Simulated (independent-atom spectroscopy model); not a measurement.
PrSi₂Pt₂: electron backscattering and penetration

Material: PrSi₂Pt₂, density 11.058 g/cm³ (from a cell in the Crystallography Open Database). Monte Carlo simulation with 6000 electron tracks, free-atom Dirac elastic cross sections and the Joy-Luo stopping power; no straggling, secondaries or channelling.

Input settings:

```yaml
task: "sem"
elements: ["Pr", "Si", "Pt"]
counts: [1, 2, 2]
density: 11.058   # g/cm^3
beam_energy: [7, 25, 30]   # keV
tilt: 45   # deg
```

Beam tilt 45° from the normal.

```csv
beam (keV),backscatter coefficient,mean exit energy / beam energy,depth holding 99 % of tracks (nm),median deposition depth (nm),radius holding 90 % of exits (nm)
7,0.51,0.76,170,44,90
25,0.55,0.80,1200,330,620
30,0.55,0.80,1600,440,860
```

Run: 1.2 s of CPU time on 1 thread of Intel(R) Xeon(R) Processor @ 2.60GHz (shared host), peak memory 0.87 GiB.
